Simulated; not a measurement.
Input:

Re2B:
```yaml
crystal:
  lattice:
    - [3.50473, 0.00000, 0.00000]
    - [0.00000, 3.50473, 0.00000]
    - [0.00000, 0.00000, 5.93957]
  atoms:
    - { symbol: Re, position: [0.00000, 0.00000, 0.00000] }
    - { symbol: Re, position: [0.50000, 0.50000, 0.00000] }
    - { symbol: Re, position: [0.50000, 0.00000, 0.34901] }
    - { symbol: Re, position: [0.00000, 0.50000, 0.65099] }
    - { symbol: B, position: [0.50000, 0.00000, 0.71190] }
    - { symbol: B, position: [0.00000, 0.50000, 0.28810] }
```

This is the PBEsol-relaxed structure.

**Question.** All from PBEsol in a plane-wave PAW code, unless another level is named. Give the density of states at the Fermi level.

**Answer.** 0.52 states/eV per atom (mean over ±0.08 eV).

**Question.** Give the formation energy from the elements (no fitted shifts).

**Answer.** 0.31 eV/atom.

**Question.** Predict the gap with spin–orbit coupling.

**Answer.** none (metallic).

Space group P4/nmm. A made-up cell: these elements were put on the sites of a structure type; neither database checked (COD, Materials Project) lists it. Its standing as an ambient phase is unchecked. The cell was relaxed with PBEsol under the symmetry of its start; of distortions, only those at the zone centre were tested. The run is not spin-polarised. The references are the lowest solids computed at this level, not always the standard phases. Spin–orbit coupling is left out wherever it is not named.

Potentials: the earlier of the program's two PAW sets. The files were generated under PBE; for other functionals the program regenerates the frozen cores, and for LDA and PBEsol the local potential too.
